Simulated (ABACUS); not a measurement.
**Small calculations from the output for ZnS (P6_3mc, 8 atoms in the cell; from Materials Project mp-10281, lattice scaled a little)**

```
ZnS
1.0
    3.77962     0.00000     0.00000
   -1.88981     3.27325     0.00000
    0.00000     0.00000    12.35671
Zn S
4 4
Direct
  0.66667   0.33333   0.74993
  0.33333   0.66667   0.24993
  0.00000   0.00000   0.50000
  0.00000   0.00000   0.00000
  0.66667   0.33333   0.93773
  0.33333   0.66667   0.43773
  0.00000   0.00000   0.68734
  0.00000   0.00000   0.18734
```

Computed with PBE, numerical atomic orbitals TZDP (confined pseudo-atomic orbitals with Gaussian additions; energy shift 0.01 Ry), PseudoDojo 0.5 standard norm-conserving PBE (tails mended) pseudopotentials (ABACUS).

Main settings: basis = TZDP numerical atomic orbitals, energy shift 0.01 Ry; KPT = Gamma 12 12 4 0 0 0; basis_type = lcao; ecutwfc = 100 Ry; smearing_method = fixed; potentials = PseudoDojo 0.5 standard norm-conserving PBE (tails mended); symmetry = 1; symmetry_prec = 1e-05.

The atom-centred basis is finite, which shifts total energies, pressures and gaps against plane waves. The structure comes from a collection of computed structures, made at another level of theory; the collection holds predicted forms beside known ones. Its lattice was then scaled.

The cell was also run at V = 151.344 Å³ (F = -23956.25752 eV, P = 5.65 GPa) and V = 154.401 Å³ (F = -23956.34724 eV, P = 3.79 GPa), scaled uniformly; the base has V = 152.873 Å³, P = 4.69 GPa and F₀ = -23956.30694 eV.

Check the pressure against the energies, and estimate the bulk modulus and the volume of zero pressure.

P = −dF/dV ≈ −(-0.08972 eV)/(3.057 Å³) = 0.02935 eV/Å³; times 160.218 GPa per eV/Å³ this is 4.70 GPa, against 4.69 GPa from the stress tensor. B = −V dP/dV ≈ −152.873 × (-1.86 GPa)/(3.057 Å³) = 93 GPa at this volume. The curvature of the energies, B = V (F₊ + F₋ − 2F₀)/(ΔV/2)², gives 96 GPa. To first order the pressure vanishes at V0 ≈ V(1 + P/B) = 160.58 Å³, so all lengths change by about 1.65 %. Shape and fractional positions were held, which usually makes B too large where they are free.

The atomic orbitals were generated for these runs; they are not ABACUS's published sets and were checked against plane waves on a few crystals only.

“Tails mended”: in these copies of the files the far tail of each local potential was reset to the Coulomb form.
